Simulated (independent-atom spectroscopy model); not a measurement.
## X-ray reflectivity of IrO₂ / InP

Calculated: specular X-ray reflectivity by Parratt recursion with Névot-Croce roughness and Henke factors; no beam divergence or background; θ is the grazing angle of incidence, not 2θ. Photon energy 17479.3 eV; layers from the top.

| layer | density (g/cm³) | thickness (nm) | roughness of its top (nm) |
| --- | --- | --- | --- |
| IrO₂ | 10.38 | 3.17 | 0.56 |
| InP | 4.81 | substrate | 0.44 |

| θ (°) | log₁₀ R |
| --- | --- |
| 0.1 | -0.05 |
| 0.15 | -0.46 |
| 0.2 | -0.91 |
| 0.25 | -1.23 |
| 0.3 | -1.53 |
| 0.35 | -1.83 |
| 0.4 | -2.14 |
| 0.45 | -2.47 |
| 0.5 | -2.85 |
| 0.55 | -3.30 |
| 0.6 | -3.85 |
| 0.65 | -4.55 |
| 0.7 | -4.83 |
| 0.75 | -4.55 |
| 0.8 | -4.40 |
| 0.85 | -4.38 |
| 0.9 | -4.44 |
| 0.95 | -4.57 |
| 1 | -4.75 |
| 1.05 | -4.99 |
| 1.1 | -5.28 |
| 1.15 | -5.66 |
| 1.2 | -6.14 |
| 1.25 | -6.83 |
| 1.3 | -7.61 |
| 1.35 | -7.20 |
| 1.4 | -6.93 |
| 1.45 | -6.85 |
| 1.5 | -6.89 |
| 1.55 | -6.99 |
| 1.6 | -7.15 |
| 1.65 | -7.37 |
| 1.7 | -7.62 |
| 1.75 | -7.92 |
| 1.8 | -8.24 |
| 1.85 | -8.56 |
| 1.9 | -8.84 |

The reflectivity stays below one half from 0.15° on. Away from its ends the grid shows 2 minima deeper than 0.02 in log₁₀ R, and log₁₀ R is -8.8 at 1.9°.
